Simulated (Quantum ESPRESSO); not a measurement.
NaAsF6, space group Fm-3m (No. 225):

```yaml
crystal:
  lattice:
    - [0.00000, 3.98305, 3.98305]
    - [3.98305, 0.00000, 3.98305]
    - [3.98305, 3.98305, 0.00000]
  atoms:
    - { symbol: Na, position: [0.50000, 0.50000, 0.50000] }
    - { symbol: As, position: [0.00000, 0.00000, 0.00000] }
    - { symbol: F, position: [0.78163, 0.78163, 0.21837] }
    - { symbol: F, position: [0.21837, 0.21837, 0.78163] }
    - { symbol: F, position: [0.21837, 0.78163, 0.78163] }
    - { symbol: F, position: [0.78163, 0.21837, 0.21837] }
    - { symbol: F, position: [0.78163, 0.21837, 0.78163] }
    - { symbol: F, position: [0.21837, 0.78163, 0.21837] }
```
The cell comes from the Materials Project (a computed structure). It is NaAsF6 in Fm-3m; whether this form has been observed was not checked. Stability against distortions was not tested. Forces on the atoms reach 0.46 eV/Å at this level.

| site | Wyckoff letter | site symmetry |
|---|---|---|
| Na | b | m-3m |
| As | a | m-3m |
| F | e | 4mm |

Cores are frozen. Against all-electron runs on small test molecules, this scheme's |Vzz| missed by −6 to +4 % (−29 % in KF) on F.

Task: Where does symmetry force the field gradient to vanish or to be axial, and what does PBE PAW (JTH datasets; density from pw.x of a modified build of Quantum ESPRESSO, gradients reconstructed from it by a script) give?

Result: 
```json
[
 {"site": "Na", "by symmetry": "vanishes (cubic site)", "Vzz (a.u.)": "0", "η_Q": "–"},
 {"site": "As", "by symmetry": "vanishes (cubic site)", "Vzz (a.u.)": "0", "η_Q": "–"},
 {"site": "F", "by symmetry": "axial, η = 0 (an axis of order 3 or more)", "Vzz (a.u.)": "2.097", "η_Q": "0.00"}
]
```
